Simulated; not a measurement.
HfRh (CsCl type, Pm-3m) under volume change, DFT-PBE with PAW potentials, scaled uniformly.

```
V (Å³/atom)  E − E(relaxed) (meV/atom)  P (GPa)
-----------  -------------------------  -------
15.967                               …        …
16.493                            38.1    12.25
17.019                             9.0     5.64
17.546                             0.0     0.00
18.072                             8.1    -4.84
18.599                            31.1    -8.99
19.125                               …        …
```

Question: Fill in the missing entries.

Answer: 
- 19.125, E − E(relaxed) (meV/atom): 66.6
- 19.125, P (GPa): -12.55
- 15.967, E − E(relaxed) (meV/atom): 90.8
- 15.967, P (GPa): 20.03

Question: What does a third-order Birch–Murnaghan fit give for V₀, B₀ and B′?

Answer: V₀ = 17.54 Å³/atom, B₀ = 174 GPa, B′ = 4.2.

The first step of the workflow began from a Materials Project structure, measured or hypothetical; the Crystallography Open Database files this formula in space group No. 221, but the cells were not matched. Whether it is the stable phase at ambient conditions was not checked. The PBE relaxation kept the symmetry of its start; of distortions, only those at the zone centre were tested. No spin polarisation was allowed. Scalar-relativistic: spin–orbit coupling is off unless named, which matters more the heavier the elements.

Potentials: the later of the program's two PAW sets.
